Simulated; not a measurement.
This input for AuCu3-type AcP3 was spoiled on purpose:

```yaml
crystal:
  lattice:
    - [4.31614092, 0.0, 0.0]
    - [0.0, 4.31614092, 0.0]
    - [0.0, 0.0, 4.31614092]
  atoms:
    - { symbol: Ac, position: [0.0, 0.0, 0.0] }
    - { symbol: P, position: [0.0, 0.5, 0.5] }
    - { symbol: P, position: [0.5, 0.5, 0.0] }
    - { symbol: P, position: [0.5, 0.0, 0.5] }
basis:
  ecutwfc: 600
  ecutrho_ratio: 5
kpoints:
  mp_grid: { grid: [8, 8, 8], kspacing: 0.3 }
hamiltonian:
  xc: pbesol
scf:
  occupations: { method: gaussian, width: 0.05 }
  max_iter: 75
output:
  forces: true
  stress: true
```

Launched as:
```sh
dft run input.yaml --threads 4 --pin off --max-ram 4096MiB --backend cpu --events-out ev --progress --plain --runs-dir out
```

Task: What is wrong with it?

Result: Both a mesh and a spacing. Against the sound input: kpoints.mp_grid.kspacing: 0.3 (the cap on iterations is only a precaution).

What the program printed:

```
Error: invalid value for `kpoints.mp_grid.kspacing`: mutually exclusive with `grid` — set one or the other
```

The input was refused before any iteration. Cost: 0.06 s on 4 threads of Arm Neoverse V2, with other jobs on the host, peak memory 0.08 GiB. The run before the change (PBEsol, 600 eV, 8×8×8 mesh) gave:

```tsv
run	P (GPa)	gap on the mesh (eV)	cell moment (μB)	largest force component (eV/Å)
sound	0.0	metal	–	0.000
```

The start was a prototype's sites filled with these elements, not a measured cell.
